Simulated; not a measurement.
According to the unnamed program at the PBEsol level (PAW), Ti$_{3}$AlC in the anti-perovskite structure (Pm-3m) relaxes to a = 4.140 Å. Al has 12 nearest neighbours from 2.93 Å (cuboctahedral); C has 6 nearest neighbours from 2.07 Å (octahedral). Its formation energy from the elements is -0.63 eV/atom, with no fitted shifts.

Electronic character: metallic (no gap).

The bulk modulus is 163 GPa. The relaxed-ion elastic constants in GPa are C11 = 336, C12 = 77.0, C44 = 88.2. The elastic constants imply a Debye temperature near 669 K. The highest mode at Γ lies at 708 cm⁻¹.

The first step of the workflow began from a Materials Project structure, measured or hypothetical; the Crystallography Open Database copy checked does not list it. Its standing as an ambient phase is unchecked. Symmetry was held in the PBEsol relaxation; of distortions, only those at the zone centre were tested. The run is not spin-polarised. As this level gives no gap, shear constants depend on the k-mesh and smearing (Fermi–Dirac, 0.1 eV here). As this level gives no gap, phonon frequencies hold no LO–TO term and depend on the k-mesh and smearing (Fermi–Dirac, 0.1 eV here). The references are the lowest solids computed at this level, not always the standard phases.

Potentials: the earlier of the program's two PAW sets. The files were generated under PBE; for other functionals the program regenerates the frozen cores, and for LDA and PBEsol the local potential too.
